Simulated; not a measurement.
## How far is this Al2Cu from the hull?

Level of theory: DFT PBE, scalar-relativistic, plane waves, PAW. All cells share a 420 eV cutoff and Γ-centred k meshes spaced at most about 0.3 Å⁻¹ (about 0.25 or finer for metals, 2π included). No spin polarisation.

The zero of energy is the elements' standard structures at the same level; no fitted shifts are applied.

Temperature and zero-point effects are left out.

The competitors are the elements and 6 reference phases of this chemical system (from databases or known types: Al2Cu, Al3Cu, Al3Cu2, Al4Cu9, AlCu, AlCu3), relaxed at the same level; other known phases may be missing.

The candidate was reached from: Al and Cu ordered on hcp sites.

```xyz
6
Lattice="1.4250 -6.7396 0.0000 1.4250 6.7396 0.0000 0.0000 0.0000 4.6234" Properties=species:S:1:pos:R:3 pbc="T T T"
Al    1.4250    3.0585    3.4675
Al    1.4250   -6.0166    3.4675
Al    1.4250   -3.0585    1.1558
Al    1.4250    6.0166    1.1558
Cu    1.4250   -1.5166    3.4675
Cu    1.4250    1.5166    1.1558
```

Q: Is it stable, and against what?

A: Not the lowest form: another structure of the same formula lies lower. Its formation energy is -0.032 eV/atom. The lowest competing phase at this composition is this:

| phase | space group | source | share of atoms | ΔE_f (eV/atom) |
| --- | --- | --- | --- | --- |
| Al2Cu | Fm-3m (No. 225) | Materials Project | 1.0000 | -0.185 |

The candidate lies 153 meV/atom above this phase (152 meV/atom from unrounded values). The candidate matches no cell in the subsets of the Crystallography Open Database and the Materials Project at hand. It is metastable at best. Whether it is a true minimum wasn't tested by phonons. The Crystallography Open Database lists this formula in another space group (No. 140).
